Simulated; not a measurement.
A starting guess for Si2Ni:

```
CELL_PARAMETERS angstrom
      0.00000     2.77128     2.77128
      2.77128     0.00000     2.77128
      2.77128     2.77128     0.00000
ATOMIC_POSITIONS crystal
  Ni 0.00000 0.00000 0.00000
  Si 0.25000 0.25000 0.25000
  Si 0.75000 0.75000 0.75000
```
Starting moments (μB, in the order of the atoms Ni Si Si): 2.0 0.0 0.0.

### Question
What pressure does r²SCAN (plane waves, PAW) find here?

### Answer
-11.5 GPa.

### Question
Cell and atoms are relaxed under the start's symmetry. What changes?

### Answer
The volume shrinks by 8.5 % and the energy changes by -49 meV/atom; space group Fm-3m. Structure at the end of this first relaxation, on a coarse k-mesh:
```
CELL_PARAMETERS angstrom
      0.00000     2.69007     2.69007
      2.69007     0.00000     2.69007
      2.69007     2.69007     0.00000
ATOMIC_POSITIONS crystal
  Ni 0.00000 0.00000 0.00000
  Si 0.25000 0.25000 0.25000
  Si 0.75000 0.75000 0.75000
```

Symmetry was held in the r²SCAN relaxation. The workflow began spin-polarised and lost its moments.

Potentials: the later of the program's two PAW sets.
